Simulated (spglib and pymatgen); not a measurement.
**MnPt in P4/mmm**

Space group P4/mmm (No. 123); a = 2.951 Å, b = 2.951 Å, c = 3.454 Å, α = 90.00°, β = 90.00°, γ = 90.00°

```tsv
atom	site	symmetry	x	y	z
Mn	1a	4/mmm	0.0000	0.0000	0.0000
Pt	1d	4/mmm	0.5000	0.5000	0.5000
```

In a 2×2×2 supercell of the conventional cell, repeated periodically, the Mn atom at (0.0000, 0.0000, 0.0000) of the first cell is removed; no atom relaxes.

Problem. What space group results, and how do the sites split?

Solution. Tetragonal, point group 4/mmm (order 16, from 16), Pearson symbol tP15. Geometry alone; nothing is said of energy. Sites in one of the equivalent settings:

Space group P4/mmm (No. 123); a = b = 5.901 Å, c = 6.907 Å, α = β = γ = 90.00°

| atom | site | symmetry | x | y | z |
|---|---|---|---|---|---|
| Mn | 1b | 4/mmm | 0.0000 | 0.0000 | 0.5000 |
| Mn | 2f | mmm. | 0.0000 | 0.5000 | 0.0000 |
| Mn | 2e | mmm. | 0.0000 | 0.5000 | 0.5000 |
| Mn | 1c | 4/mmm | 0.5000 | 0.5000 | 0.0000 |
| Mn | 1d | 4/mmm | 0.5000 | 0.5000 | 0.5000 |
| Pt | 8r | ..m | 0.2500 | 0.2500 | 0.2500 |

The structure is the DFT-relaxed one (GGA, GGA+U or r2SCAN) of Materials Project entry mp-1670. Worked out with spglib and pymatgen to 0.01 Å.
